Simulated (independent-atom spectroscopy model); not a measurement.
X-ray reflectivity of In₂O₃ / La₂O₃ / Al₂O₃

Simulated: specular X-ray reflectivity by Parratt recursion with Névot-Croce roughness and Henke factors; no beam divergence or background; θ is the grazing angle of incidence, not 2θ. Photon energy 8047.8 eV; layers from the top.

```csv
layer,density (g/cm³),thickness (nm),roughness of its top (nm)
In₂O₃,6.53,46.2,0.86
La₂O₃,5.87,1.96,0.4
Al₂O₃,3.95,substrate,0.65
```

| θ (°) | log₁₀ R |
| --- | --- |
| 0.07 | -0.02 |
| 0.09 | -0.02 |
| 0.11 | -0.02 |
| 0.13 | -0.03 |
| 0.15 | -0.04 |
| 0.17 | -0.04 |
| 0.19 | -0.05 |
| 0.21 | -0.06 |
| 0.23 | -0.06 |
| 0.25 | -0.08 |
| 0.27 | -0.09 |
| 0.29 | -0.11 |
| 0.31 | -0.14 |
| 0.33 | -0.20 |
| 0.35 | -0.38 |
| 0.37 | -0.64 |
| 0.39 | -0.95 |
| 0.41 | -1.04 |
| 0.43 | -1.19 |
| 0.45 | -1.52 |
| 0.47 | -1.41 |
| 0.49 | -1.55 |
| 0.51 | -1.92 |
| 0.53 | -1.81 |
| 0.55 | -1.78 |
| 0.57 | -2.09 |
| 0.59 | -2.31 |
| 0.61 | -2.09 |
| 0.63 | -2.14 |
| 0.65 | -2.50 |
| 0.67 | -2.62 |
| 0.69 | -2.40 |
| 0.71 | -2.45 |
| 0.73 | -2.80 |
| 0.75 | -2.95 |
| 0.77 | -2.71 |
| 0.79 | -2.71 |
| 0.81 | -3.02 |
| 0.83 | -3.28 |
| 0.85 | -3.04 |
| 0.87 | -2.97 |
| 0.89 | -3.20 |
| 0.91 | -3.56 |
| 0.93 | -3.40 |
| 0.95 | -3.24 |
| 0.97 | -3.37 |
| 0.99 | -3.73 |
| 1.01 | -3.78 |
| 1.03 | -3.56 |
| 1.05 | -3.57 |

The reflectivity stays below one half from 0.35° on. Away from its ends the grid shows 8 minima deeper than 0.02 in log₁₀ R, and log₁₀ R is -3.6 at 1.05°.
